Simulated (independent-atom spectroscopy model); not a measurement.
## X-ray reflectivity of MoSe₂ / Ir / LiF / Si

Calculated: specular X-ray reflectivity by Parratt recursion with Névot-Croce roughness and Henke factors; no beam divergence or background; θ is the grazing angle of incidence, not 2θ. Photon energy 17479.3 eV; layers from the top.

```tsv
layer	density (g/cm³)	thickness (nm)	roughness of its top (nm)
MoSe₂	6.47	5.92	0.47
Ir	20.69	4.66	0.73
LiF	2.59	2.25	0.55
Si	2.33	substrate	0.75
```

```
θ (°)  log₁₀ R
 0.09    -0.03
 0.13    -0.05
 0.17    -0.11
 0.21    -0.24
 0.25    -0.55
 0.29    -0.80
 0.33    -0.93
 0.37    -1.19
 0.41    -1.71
 0.45    -2.75
 0.49    -3.41
 0.53    -3.00
 0.57    -3.32
 0.61    -3.38
 0.65    -3.02
 0.69    -2.94
 0.73    -3.14
 0.77    -3.64
 0.81    -4.51
 0.85    -4.35
 0.89    -4.23
 0.93    -4.59
 0.97    -5.69
 1.01    -4.97
 1.05    -4.63
 1.09    -4.71
 1.13    -5.15
 1.17    -6.11
 1.21    -5.83
 1.25    -5.55
 1.29    -5.73
 1.33    -6.40
 1.37    -7.72
 1.41    -6.45
 1.45    -6.32
 1.49    -6.61
 1.53    -7.49
 1.57    -8.02
 1.61    -7.23
 1.65    -7.22
 1.69    -7.61
 1.73    -8.73
 1.77    -8.52
 1.81    -8.08
 1.85    -8.18
 1.89    -8.68
```

The reflectivity stays below one half from 0.25° on. Away from its ends the grid shows 8 minima deeper than 0.02 in log₁₀ R, and log₁₀ R is -8.7 at 1.89°. Above the critical angle this step would barely resolve the fastest fringes.
